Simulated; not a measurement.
Mo2N:
```
Mo2N
1.0
   -2.10689     2.10689     3.97561
    2.10689    -2.10689     3.97561
    2.10689     2.10689    -3.97561
Mo N
4 2
Cartesian
  0.00000   2.10689   3.89027
  0.00000   0.00000   1.90246
  0.00000   0.00000   6.04875
  0.00000   2.10689   0.08534
  2.10689   0.00000   1.98780
  0.00000   0.00000   3.97561
```

Relaxed with PBEsol. Special points in fractions of this cell's reciprocal vectors: Γ (0.000, 0.000, 0.000); X (0.000, 0.000, 0.500); P (0.250, 0.250, 0.250); N (0.000, 0.500, 0.000); M (0.500, 0.500, -0.500); S (0.320, 0.680, -0.320); S0 (-0.320, 0.320, 0.320); R (-0.140, 0.140, 0.500); G (0.500, 0.500, -0.140).

Problem. List the band energies nearest the Fermi level at these points for the unnamed program at the PBEsol level (PAW).

Solution. In eV from the Fermi level; about four levels below and three above (degenerate sets whole), none deeper than 8.9 eV; points with the same levels are listed once.

| k | below | above |
|---|---|---|
| Γ | -0.94 -0.94 -0.61 -0.61 -0.38 | 0.29 1.76 2.47 |
| X | -1.98 -1.98 -1.71 -1.71 | 0.06 0.06 1.51 1.51 |
| P | -1.51 -1.51 -1.32 -1.32 | 0.74 0.74 1.07 1.07 |
| N | -1.90 -0.73 -0.38 -0.12 | 0.29 1.14 1.21 |
| M | -3.80 -3.80 -0.02 -0.02 | 0.15 0.15 0.58 0.58 |
| S | -1.27 -1.24 -0.33 -0.20 | 0.92 1.20 1.26 |
| R | -2.51 -2.51 -1.78 -1.78 | 0.46 0.46 1.10 1.10 |

Space group I4_1/amd (anti-anatase). The first step of the workflow began from a Materials Project structure, measured or hypothetical; the Crystallography Open Database files this formula in space group No. 141, but the cells were not matched. Its standing as an ambient phase is unchecked. The PBEsol relaxation kept the symmetry of its start; of distortions, only those at the zone centre were tested, and some modes there are weakly imaginary. The run is not spin-polarised. Spin–orbit coupling is left out wherever it is not named.

Potentials: the earlier of the program's two PAW sets. The files were generated under PBE; for other functionals the program regenerates the frozen cores, and for LDA and PBEsol the local potential too.
